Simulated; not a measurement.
The elements of this relaxed trial crystal are hidden behind letters.

```
lattice vectors (Å)
   5.3838    0.0000    0.0000
  -2.6919    4.6625    0.0000
   0.0000    0.0000    5.0402
fractional positions
X 0.0000 0.0000 0.2411
X 0.0000 0.0000 0.7589
Z 0.6667 0.3333 0.0000
Q 0.3333 0.6667 0.0000
```

Computed with DFT PBE, scalar-relativistic, plane waves, PAW. Plane waves to 420 eV, a 12×12×10 mesh through Γ for the 4-atom cell and 0.10 eV Gaussian smearing; no spin polarisation.

```
Space group                                 : P-6m2 (No. 187)
Conventional cell                           : a = 5.384 Å, c = 5.040 Å
Volume per atom                             : 31.63 Å³
Density                                     : 3.39 g/cm³
Energy over the elements                    : +0.10 eV/atom
Gap on the 12×12×10 mesh of the 4-atom cell : 0 eV (a metal)
```

Energies are uncorrected and count from the elements' standard states at the same level.

Q: X is an s-block element of period 2, Z is an s-block element of period 4 and Q is a p-block element of period 6. Which elements are they?

A: X = Li, Z = Ca, Q = Tl, so the formula is Li2CaTl. Density times volume gives a mean mass of 3.39 × 31.63/1.6605 = 64.6 u per atom, and this set has 64.6 u. Among the elements that the hints allow, noble gases aside, only these give it. Li is surrounded by 1 Li at 2.43 Å, 1 Li at 2.61 Å, 3 Ca at 3.34 Å and 3 Tl at 3.34 Å; Ca has 3 Tl at 3.11 Å and 6 Li at 3.34 Å; Tl has 3 Ca at 3.11 Å and 6 Li at 3.34 Å.

Spin–orbit coupling, which can matter for Tl, is left out. Symmetry constrained the relaxation, so the result can be a saddle point.

Wall time of the runs with 4 atoms in the input, where recorded: PBE single point, 0.74 s; PBE cell relaxation (2 runs), 16 to 39 s each. They ran on one thread of AMD EPYC 9R45 (Zen 5). Launch command: `dft run input.yaml --threads 1 --pin off --max-ram 2560MiB --backend cpu --events-out ev --progress --plain --runs-dir out`. This isn't a like-for-like benchmark. The hosts were shared, and the program was a development build.
